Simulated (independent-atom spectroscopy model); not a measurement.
Electron backscattering and penetration of CuSe₂Cl

Material: CuSe₂Cl, density 4.316 g/cm³ (from a DFT-relaxed cell). Simulated by single-scattering Monte Carlo in a thick homogeneous target (6000 tracks per energy, so values carry statistical noise): Dirac partial-wave elastic cross sections of free atoms and continuous slowing down by the Joy-Luo formula, without straggling or secondary electrons. Tracks are followed down to 3 % of the beam energy or 100 eV, whichever is larger.

Beam tilt 0° from the normal.

```
beam (keV)  backscatter coefficient  mean exit energy / beam energy  depth holding 99 % of tracks (nm)  median deposition depth (nm)  radius holding 90 % of exits (nm)
         2                     0.32                            0.69                                 61                            18                                 28
        10                     0.30                            0.69                                710                           220                                380
        50                     0.29                            0.69                              10000                          3200                               5900
```

Run: 1.8 s of CPU time on 1 thread of Intel(R) Xeon(R) Processor @ 2.60GHz (shared host), peak memory 0.87 GiB.
